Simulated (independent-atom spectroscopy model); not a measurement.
Model calculation of the specular X-ray reflectivity by Parratt recursion with Névot-Croce roughness and Henke factors; no beam divergence or background; θ is the grazing angle of incidence, not 2θ. Photon energy 8047.8 eV (λ = 1.5406 Å).

Q: A film of BaTiO₃ lies on GaN (density 6.15 g/cm³, roughness 0.96 nm). What thickness, density and surface roughness give this curve?

(θ (°), log₁₀ R): (0.080, -0.02), (0.110, -0.04), (0.140, -0.05), (0.170, -0.06), (0.200, -0.08), (0.230, -0.10), (0.260, -0.14), (0.290, -0.21), (0.320, -0.49), (0.350, -0.91), (0.380, -1.06), (0.410, -1.36), (0.440, -1.57), (0.470, -1.60), (0.500, -1.88), (0.530, -2.02), (0.560, -2.01), (0.590, -2.20), (0.620, -2.40), (0.650, -2.37), (0.680, -2.44), (0.710, -2.66), (0.740, -2.72), (0.770, -2.70), (0.800, -2.83), (0.830, -3.00), (0.860, -3.00), (0.890, -3.01), (0.920, -3.16), (0.950, -3.27), (0.980, -3.25), (1.010, -3.29), (1.040, -3.44), (1.070, -3.51), (1.100, -3.49), (1.130, -3.55), (1.160, -3.68), (1.190, -3.73), (1.220, -3.73), (1.250, -3.79), (1.280, -3.91), (1.310, -3.94), (1.340, -3.95), (1.370, -4.02), (1.400, -4.11), (1.430, -4.14), (1.460, -4.16), (1.490, -4.23), (1.520, -4.31), (1.550, -4.34)

A: The curve was made with thickness 36.7 nm, density 5.39 g/cm³ and roughness 0.43 nm. In a fit the fringe spacing fixes the thickness, the fringe contrast the density (the film is lighter than the substrate, whose critical angle can dominate), and the decay at high angle the roughness.
